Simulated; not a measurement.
P$_{2}$W in space group Cmc2_1 (No. 36; P on 4a, P on 4a, W on 4a) at seven volumes, DFT-LDA with PAW potentials, shape and atoms relaxed at each. One row is withheld.

```tsv
V (Å³/atom)	P (GPa)
12.984	23.69
13.412	14.66
13.840	?
14.268	0.00
14.696	-5.84
15.124	-10.82
15.552	-15.04
```

Question: Fit the shown pressures and predict the withheld one.

Answer: P = (3/2)B₀(x^(7/2) − x^(5/2))[1 + (3/4)(B′ − 4)(x − 1)] with x = (V₀/V)^(2/3). Least squares on the six rows gives V₀ = 14.268 Å³/atom, B₀ = 208 GPa, B′ = 4.02. At V = 13.840, x = 1.0205 and P = 6.73 GPa. The run itself gave 6.80 GPa.

The workflow started from a Materials Project entry (that database holds measured and hypothetical structures alike); the Crystallography Open Database files this formula in space group No. 36, but the cells were not matched. Its standing as an ambient phase is unchecked. Symmetry was held in the LDA relaxation; its stability against distortions is not shown here. The run is not spin-polarised. Spin–orbit coupling is left out wherever it is not named.

Potentials: the earlier of the program's two PAW sets. The files were generated under PBE; for other functionals the program regenerates the frozen cores, and for LDA and PBEsol the local potential too.
